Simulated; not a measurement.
The relaxed structure here is a generated cell of SiC: the first start was made by placing the elements on the sites of a structure type, and the end was not matched to a known phase here, so it may be hypothetical. Known forms of SiC include space group No. 186, 216.

The end point of a relaxation of SiC. All values below come from PBEsol (plane waves to 420 eV, PAW, scalar-relativistic).

```cif
data_C2Si2
_chemical_formula_sum 'Si2 C2'
_space_group_name_H-M_alt 'P 1'
_space_group_IT_number 1
_cell_length_a 4.09062
_cell_length_b 4.09062
_cell_length_c 5.34703
_cell_angle_alpha 123.116
_cell_angle_beta 123.116
_cell_angle_gamma 44.508
loop_
_space_group_symop_operation_xyz
  'x, y, z'
loop_
_atom_site_label
_atom_site_type_symbol
_atom_site_fract_x
_atom_site_fract_y
_atom_site_fract_z
_atom_site_occupancy
Si1 Si 0.89841 0.89841 0.22687 1
Si2 Si 0.10159 0.10159 0.77313 1
C1 C 0.57896 0.57896 0.95782 1
C2 C 0.42104 0.42104 0.04218 1
```

Find the space group and the Wyckoff positions (tolerance 0.01 Å).

Space group C2/m (No. 12); a = 7.5719 Å, b = 3.0983 Å, c = 5.3470 Å, α = 90.00°, β = 126.18°, γ = 90.00°

```csv
atom,site,symmetry,x,y,z
Si,4i,m,0.1016,0.0000,0.7731
C,4i,m,0.4210,0.0000,0.0422
```

Give the shortest distances between elements (the closest pairs, up to four, under 3.6 Å).

C–C 1.51 Å; C–Si 1.90 Å; Si–Si 2.37 Å.

| Item | Result |
|---|---|
| Volume per atom | 12.66 Å³ |
| Band gap | zero (metallic) |
| Density of states at the Fermi level | about 0.095 states/eV/atom (0.05 eV Fermi–Dirac broadening, 17×17×11 k-mesh) |

The calculation was run without spin polarisation, so magnetism was not tested.

It was reached from a disturbed copy of a P4/nmm (No. 129) cell (AFLOW prototype AB_tP4_129_a_c (B10, as in PbO)), against which it lies -1.00 eV/atom.
